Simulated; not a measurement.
Formation energies at 0 K from DFT-PBEsol with PAW potentials, against the elements in the same set-up, with no fitted corrections:

| phase | ΔH_f (eV/atom) |
|---|---|
| Mo3Ir, Cu3Au type | -0.013 |
| MoIr, L1₀ or tetragonal B2 | -0.315 |

Question: Is MoIr3, Cu3Au type stable against these phases and the elements? Estimate its formation energy too.

Answer: Its ΔH_f is -0.281 eV/atom. The lowest competing mixture is 0.50 MoIr + 0.50 Ir (fractions of atoms) at -0.157 eV/atom, so it lies 124 meV/atom below it and is stable within this set. The set holds only constructed cells. The structures known for these compounds (A15 for Mo3Ir, B19 for MoIr, hexagonal Ni3Sn type for MoIr3) are not in it and could change the result, so this doesn't show that the Cu3Au type is the ground state of MoIr3.

Constructed cells (a structure type filled with these elements, in neither database checked): MoIr3, Cu3Au type; Mo3Ir, Cu3Au type. Typed or built starts, not in the databases checked: MoIr, L1₀ or tetragonal B2. All cells were relaxed under the symmetry of their starts (and spin orders); stability against distortions was not tested throughout. Rows with no word on spin ran without spin polarisation. Spin–orbit coupling is left out wherever it is not named.

Potentials: the earlier of the program's two PAW sets. The files were generated under PBE; for other functionals the program regenerates the frozen cores, and for LDA and PBEsol the local potential too.

Formation energies count from the lowest solids of the elements computed at the same level, not from gases.
